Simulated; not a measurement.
Ga2Pt:
```yaml
crystal:
  lattice:
    - [0.00000, 3.00362, 3.00362]
    - [3.00362, 0.00000, 3.00362]
    - [3.00362, 3.00362, 0.00000]
  atoms:
    - { symbol: Ga, position: [0.75000, 0.75000, 0.75000] }
    - { symbol: Ga, position: [0.25000, 0.25000, 0.25000] }
    - { symbol: Pt, position: [0.00000, 0.00000, 0.00000] }
```

Relaxed with PBE. Special points in fractions of this cell's reciprocal vectors: Γ (0.000, 0.000, 0.000); X (0.500, 0.000, 0.500); U (0.625, 0.250, 0.625); K (0.375, 0.375, 0.750); L (0.500, 0.500, 0.500); W (0.500, 0.250, 0.750).

List the band energies nearest the Fermi level at these points for PBE in a plane-wave PAW code.

In eV from the Fermi level; about four levels below and three above (degenerate sets whole), none deeper than 8.9 eV; points with the same levels are listed once.

```json
[
 {"k": "Γ", "below": "-4.77 -4.77 -4.77 -3.16 -3.16 -0.10", "above": "5.00 5.00 5.00"},
 {"k": "X", "below": "-2.97 -2.76 -1.69 -1.69", "above": "1.66 4.16 10.10 10.10"},
 {"k": "U", "below": "-3.37 -2.84 -1.93 -0.61", "above": "2.58 6.01 7.46"},
 {"k": "L", "below": "-4.33 -4.33 -3.26 -3.06 -3.06", "above": "1.29 1.29 2.96"},
 {"k": "W", "below": "-2.90 -2.72 -2.72 -0.87", "above": "4.69 4.69 7.01"}
]
```

Space group Fm-3m (fluorite or antifluorite type). The workflow started from a Materials Project entry (that database holds measured and hypothetical structures alike); the Crystallography Open Database files this formula in space group No. 225, but the cells were not matched. Its standing as an ambient phase is unchecked. Symmetry was held in the PBE relaxation; its stability against distortions is not shown here. No spin polarisation was allowed. Scalar-relativistic: spin–orbit coupling is off unless named, which matters more the heavier the elements.

Potentials: the earlier of the program's two PAW sets.
